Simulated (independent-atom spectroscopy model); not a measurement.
Calculated thin-foil intensities (RBEB ionisation, xraylib yields and rates) for an ideal detector. Only a fixed set of main lines is modelled (Kα, Kβ; from Sc Lℓ, Lη, Lα, Lβ1-4,6,15, Lγ1-3; from Gd Mα and Mβ, which are rough), and Siegbahn partners within 80 eV are merged at their weighted mean. Lines under 0.5 % are left out. Conditions: 200 keV beam, spectrum up to 40 keV.

Problem. Every element of the compound shows at least one peak. Which elements are present, and in what ratio?

```tsv
energy (keV)	relative intensity
0.446	2.4
0.454	0.80
0.511	9.6
0.518	3.4
0.590	0.84
0.677	100.0
0.743	1.7
0.851	22.4
0.868	6.2
0.940	1.2
1.041	34.8
4.950	25.5
5.427	3.4
7.472	24.0
8.265	3.3
```

In this model the signal per atom, relative to the largest, is 1.00 for the peak at 4.950, 0.560 for the peak at 0.677, 0.940 for the peak at 7.472, 0.682 for the peak at 1.041.

Solution. Na₂VNiF₇. Assignments: 0.446 V Lℓ, 0.454 V Lη, 0.511 V Lα1,2, 0.518 V Lβ1, 0.590 V Lβ3,4, 0.677 F Kα1,2, 0.743 Ni Lℓ, 0.851 Ni Lα1,2, 0.868 Ni Lβ1, 0.940 Ni Lβ3,4, 1.041 Na Kα1,2, 4.950 V Kα1,2, 5.427 V Kβ1,3, 7.472 Ni Kα1,2, 8.265 Ni Kβ1,3. Intensity over signal per atom gives V 25.5/1.00 ≈ 26, F 100.0/0.560 ≈ 180, Ni 24.0/0.940 ≈ 26, Na 34.8/0.682 ≈ 51, in the ratio 1 : 7 : 1 : 2.
